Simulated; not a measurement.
The elements of this relaxed trial crystal are hidden behind letters.

```
lattice vectors (Å)
   0.0000    2.7184    2.7184
   2.7184    0.0000    2.7184
   2.7184    2.7184    0.0000
fractional positions
X 0.0000 0.0000 0.0000
Z 0.5000 0.5000 0.5000
```

Theory: DFT PBE, scalar-relativistic, plane waves, PAW. Settings of the last relaxation (2-atom cell): 420 eV, 18×18×18 k points, Gaussian smearing of 0.10 eV, no spin polarisation.

| Item | Value |
| --- | --- |
| Space group | Fm-3m (No. 225) |
| Conventional cell | a = 5.437 Å |
| Volume per atom | 20.09 Å³ |
| Density | 9.66 g/cm³ |
| Formation energy | −0.20 eV/atom |
| Gap on the 18×18×18 mesh of the 2-atom cell | 0 eV (a metal) |

Energies are uncorrected and count from the elements' standard states at the same level.

Task: X is a lanthanide and Z is a d-block element of period 4. Which elements are they?

Result: X = Lu, Z = Ni, so the formula is LuNi, here in the rock salt type. Density times volume gives a mean mass of 9.66 × 20.09/1.6605 = 116.9 u per atom, and this set has 116.8 u. Lu has 6 Ni at 2.72 Å and 12 Lu at 3.84 Å; Ni is surrounded by 6 Lu at 2.72 Å. Other sets within the hints have nearly the same mass, so mass alone doesn't settle it; this one was computed.

Trial moments died out on the coarse mesh, so the last step has no spin; another magnetic start might hold. Symmetry constrained the relaxation, so the result can be a saddle point.

Wall-clock times with 2 atoms in the input, where recorded: PBE single point, 4.2 s; PBE cell relaxation (2 runs), 24 to 58 s each. They ran on one thread of Intel Xeon at 2.7 GHz. Launch command: `dft run input.yaml --threads 1 --pin off --max-ram 2560MiB --backend cpu --events-out ev --progress --plain --runs-dir out`. This isn't a like-for-like benchmark. The hosts were shared with other jobs. The program was a development build.
